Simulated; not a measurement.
A starting guess for Mo:

```xyz
3
Lattice="4.4521 0.0000 0.0000 -2.2261 3.8556 0.0000 0.0000 0.0000 2.7264" Properties=species:S:1:pos:R:3 pbc="T T T"
Mo     0.0000     0.0000     0.0000
Mo     2.2261     1.2852     1.1360
Mo     0.0000     2.5704     1.5904
```

Problem. What pressure and largest force component does r²SCAN (plane waves, PAW) find here?

Solution. 3.0 GPa and 2.73 eV/Å.

Problem. Cell and atoms are relaxed under the start's symmetry. What changes?

Solution. The volume grows by 0.2 % and the energy changes by -256 meV/atom; space group Im-3m (bcc) within a small tolerance, strictly R-3m (from P-3m1). Structure at the end of this relaxation, on a 9×9×12 k-mesh:
```xyz
3
Lattice="4.4540 0.0000 0.0000 -2.2270 3.8572 0.0000 0.0000 0.0000 2.7291" Properties=species:S:1:pos:R:3 pbc="T T T"
Mo     0.0000     0.0000     0.0000
Mo     2.2270     1.2857     0.9097
Mo     0.0000     2.5715     1.8195
```

Symmetry was held in the r²SCAN relaxation. The run is not spin-polarised.

Potentials: the earlier of the program's two PAW sets. The files were generated under PBE; for other functionals the program regenerates the frozen cores, and for LDA and PBEsol the local potential too.
